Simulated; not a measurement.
A starting guess for ZrSi2:

```
CELL_PARAMETERS angstrom
     -3.77245     3.77245     3.03545
      3.77245    -3.77245     3.03545
      3.77245     3.77245    -3.03545
ATOMIC_POSITIONS crystal
  Si 0.65800 0.15800 0.81600
  Si 0.84200 0.65800 0.50000
  Si 0.15800 0.34200 0.50000
  Si 0.34200 0.84200 0.18400
  Zr 0.25000 0.25000 0.00000
  Zr 0.75000 0.75000 0.00000
```

Q: What pressure and largest force component does PBEsol (plane waves, PAW) find here?

A: -18.0 GPa and 0.42 eV/Å.

Q: Cell and atoms are relaxed under the start's symmetry. What changes?

A: The volume shrinks by 29.2 % and the energy changes by -980 meV/atom; space group P4/mmm (from I4/mcm). Structure at the end of this first relaxation, on a coarse k-mesh:
```
CELL_PARAMETERS angstrom
     -3.23924     3.23924     2.91427
      3.23924    -3.23924     2.91427
      3.23924     3.23924    -2.91427
ATOMIC_POSITIONS crystal
  Si 0.75003 0.25003 0.00006
  Si 0.74997 0.75003 0.50000
  Si 0.25003 0.24997 0.50000
  Si 0.24997 0.74997 0.99994
  Zr 0.25000 0.25000 0.00000
  Zr 0.75000 0.75000 0.00000
```

A made-up cell: these elements were put on the sites of a structure type; neither database checked (COD, Materials Project) lists it. COD files the formula under space group No. 63. Its standing as an ambient phase is unchecked. The cell was relaxed with PBEsol (later HSE06) under the symmetry of its start; its stability against distortions is not shown here. The run is not spin-polarised.

Potentials: the later of the program's two PAW sets.
